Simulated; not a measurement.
AlV$_{2}$C:
```yaml
crystal:
  lattice:
    - [2.87871, 0.00000, 0.00000]
    - [-1.43935, 2.49303, 0.00000]
    - [0.00000, 0.00000, 13.02097]
  atoms:
    - { symbol: Al, position: [0.33333, 0.66667, 0.25000] }
    - { symbol: Al, position: [0.66667, 0.33333, 0.75000] }
    - { symbol: V, position: [0.33333, 0.66667, 0.58511] }
    - { symbol: V, position: [0.66667, 0.33333, 0.41489] }
    - { symbol: V, position: [0.66667, 0.33333, 0.08511] }
    - { symbol: V, position: [0.33333, 0.66667, 0.91489] }
    - { symbol: C, position: [0.00000, 0.00000, 0.00000] }
    - { symbol: C, position: [0.00000, 0.00000, 0.50000] }
```

Relaxed with plane-wave PAW PBEsol. Indices refer to the conventional cell of P6_3/mmc, a = b = 2.879 Å, c = 13.021 Å, α = β = 90.00°, γ = 120.00°.

Q: Simulate the powder diffraction pattern (Cu Kα, λ = 1.54184 Å; lines above 1 %) up to 2θ = 90°.

A: Simulated powder pattern, Cu Kα, λ = 1.54184 Å (kinematic, ideal powder, no thermal factors, no anomalous dispersion; the 30 strongest lines at most, above 1 %, up to 2θ = 90°):

| 2θ (°) | d (Å) | I/Imax (%) | hkl |
|---|---|---|---|
| 13.60 | 6.510 | 28 | (0002) |
| 27.40 | 3.255 | 1.1 | (0004) |
| 36.03 | 2.493 | 18 | (1 0 -1 0) |
| 36.70 | 2.449 | 5.3 | (1 0 -1 1) |
| 41.62 | 2.170 | 19 | (0006) |
| 41.78 | 2.162 | 100 | (1 0 -1 3) |
| 45.85 | 1.979 | 3.2 | (1 0 -1 4) |
| 50.69 | 1.801 | 1.0 | (1 0 -1 5) |
| 56.19 | 1.637 | 17 | (1 0 -1 6) |
| 62.27 | 1.491 | 1.3 | (1 0 -1 7) |
| 64.77 | 1.439 | 18 | (1 1 -2 0) |
| 66.53 | 1.405 | 1.4 | (1 1 -2 2) |
| 76.06 | 1.251 | 14 | (1 0 -1 9) |
| 76.41 | 1.247 | 1.8 | (2 0 -2 0) |
| 79.99 | 1.200 | 15 | (1 1 -2 6) |
| 80.10 | 1.198 | 12 | (2 0 -2 3) |

Symmetry was held in the PBEsol relaxation; of distortions, only those at the zone centre were tested. No spin polarisation was allowed.

Potentials: the later of the program's two PAW sets.
